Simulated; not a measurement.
## CdS with Sc replacing Cd: gradients before and after relaxing the atoms

Start: a supercell of CdS (wurtzite type, P6_3mc) built from a structure deposited in the COD, with all atoms left at the host's positions.

Space group P3m1 (No. 156); a = 8.3000, c = 13.4740 Å, γ = 120.00°.

| site | Wyckoff | site symmetry | x | y | z |
| --- | --- | --- | --- | --- | --- |
| Sc | 1a | 3m. | 0.0000 | 0.0000 | 0.0000 |
| Cd2 | 1a | 3m. | 0.0000 | 0.0000 | 0.5000 |
| Cd3 | 3d | .m. | 0.0000 | 0.5000 | 0.0000 |
| Cd4 | 3d | .m. | 0.0000 | 0.5000 | 0.5000 |
| Cd9 | 3d | .m. | 0.1667 | 0.8333 | 0.2500 |
| Cd10 | 3d | .m. | 0.1667 | 0.8333 | 0.7500 |
| Cd15 | 1c | 3m. | 0.6667 | 0.3333 | 0.2500 |
| Cd16 | 1c | 3m. | 0.6667 | 0.3333 | 0.7500 |
| S17 | 1a | 3m. | 0.0000 | 0.0000 | 0.1875 |
| S18 | 1a | 3m. | 0.0000 | 0.0000 | 0.6875 |
| S19 | 3d | .m. | 0.0000 | 0.5000 | 0.1875 |
| S20 | 3d | .m. | 0.0000 | 0.5000 | 0.6875 |
| S25 | 3d | .m. | 0.1667 | 0.8333 | 0.4375 |
| S26 | 3d | .m. | 0.1667 | 0.8333 | 0.9375 |
| S31 | 1c | 3m. | 0.6667 | 0.3333 | 0.4375 |
| S32 | 1c | 3m. | 0.6667 | 0.3333 | 0.9375 |

One atom of each set is listed.

All values are calculated (DFT, PBE, plane waves and PAW, scalar-relativistic, 420 eV cutoff, Γ-centred 3×3×2 k-points, Fermi–Dirac smearing 0.01 eV, cell charge +1), not measured.

The largest force at the start is 0.97 eV/Å. Relaxing the ions at fixed cell moves them by 0.107 Å at most (atom 17, S) and 0.037 Å rms.

```tsv
site	moved (Å)	first shell before	first shell after	V_zz before (10²¹ V/m²)	η before
Sc	0.027	4 S at 2.53–2.54 Å	4 S at 2.45–2.47 Å	-0.22	0.00
Cd3	0.045	4 S at 2.53–2.54 Å	4 S at 2.51–2.58 Å	-2.54	0.60
Cd4	0.011	4 S at 2.53–2.54 Å	4 S at 2.53–2.55 Å	-0.18	0.76
Cd9	0.022	4 S at 2.53–2.54 Å	4 S at 2.52–2.60 Å	2.43	0.62
Cd10	0.041	4 S at 2.53–2.54 Å	4 S at 2.52–2.60 Å	2.38	0.03
Cd15	0.034	4 S at 2.53–2.54 Å	4 S at 2.52–2.54 Å	-1.17	0.00
Cd16	0.052	4 S at 2.53–2.54 Å	4 S at 2.53–2.55 Å	0.37	0.00
S17	0.107	1 Sc at 2.53 Å, 3 Cd at 2.54 Å	1 Sc at 2.45 Å, 3 Cd at 2.60 Å	-2.88	0.00
S19	0.012	4 Cd at 2.53–2.54 Å	4 Cd at 2.51–2.54 Å	-0.79	0.70
S20	0.017	4 Cd at 2.53–2.54 Å	4 Cd at 2.52–2.55 Å	-0.44	0.20
S26	0.062	3 Cd at 2.53–2.54 Å, 1 Sc at 2.54 Å	1 Sc at 2.47 Å, 3 Cd at 2.58–2.60 Å	-2.60	0.34
S31	0.030	4 Cd at 2.53–2.54 Å	4 Cd at 2.52–2.53 Å	0.66	0.00
```

Question: What are V_zz and η after the relaxation?

Answer: 

| site | V_zz after | η after | change of V_zz |
| --- | --- | --- | --- |
| Sc | 0.075 | 0.00 | +0.29 |
| Cd3 | -4.03 | 0.36 | -1.49 |
| Cd4 | 0.93 | 0.31 | – |
| Cd9 | 4.04 | 0.29 | +1.61 |
| Cd10 | 4.80 | 0.01 | +2.42 |
| Cd15 | -1.32 | 0.00 | -0.15 |
| Cd16 | 1.94 | 0.00 | +1.57 |
| S17 | -3.18 | 0.00 | -0.30 |
| S19 | 0.63 | 0.90 | – |
| S20 | -0.57 | 0.44 | -0.13 |
| S26 | -3.38 | 0.33 | -0.78 |
| S31 | 0.33 | 0.00 | -0.33 |

The largest change of V_zz along a kept axis is on Cd10, from 2.38 to 4.80. Small gradients that grow severalfold: Cd16 (0.37 to 1.94). In per cent, |V_zz| changes by +12 to +101 on Cd, -51 to +30 on S (all sites that start above 0.5, bar those whose gradient vanishes or changes sign or whose main axis turns by over 40°). Where |V_zz| stays above 0.1 and the axes keep their order, η moves most on Cd9, from 0.62 to 0.29. On S20 V_xx and V_yy change places (or their axes turn by over 50°), so the two values of η hide a larger change. V_zz changes sign on Sc (same axis), S18 (same axis) (not all in the table). On S19, Cd4 the largest principal value lies along another axis in the second run, so the two V_zz can't be compared directly. The table leaves out 4 of the 16 sites, with |V_zz| up to 1.16; their tensors move by 0.49 at most along any direction. The statements above cover all sites. The host's own positions weren't relaxed first, so part of the change far from the defect can be the host's relaxation.

The defect repeats with the cell of 32 atoms, so it feels its images: sites between two images don't show the values beside a lone defect, and zeros or small values of η there can come from the images' arrangement. Cd and S carry a gradient in the pure host already, so the values there aren't the defect's effect alone. A uniform background compensates the cell's charge. Without spin–orbit coupling (the program notes it for Cd) the gradients can shift by some per cent, and by up to a factor of two, as the program warns.
Before: The neighbours have not yet relaxed around the defect (largest force 0.97 eV/Å), so a real crystal will differ.
After: The relaxation keeps the site symmetry 3m of the start, so the impurity can move only along its axis; a start off the site could end lower.

Of two timed runs behind this (inputs of 32 atoms), the shorter needed 31 s of wall time and the longer 63 s, on 4 threads of AMD EPYC 9R14 (Zen 4). Launch command: `dft run input.yaml --threads 4 --pin off --max-ram 8192MiB --backend cpu --events-out ev --progress --plain --runs-dir out`. The machines were shared, and the program was a development build.
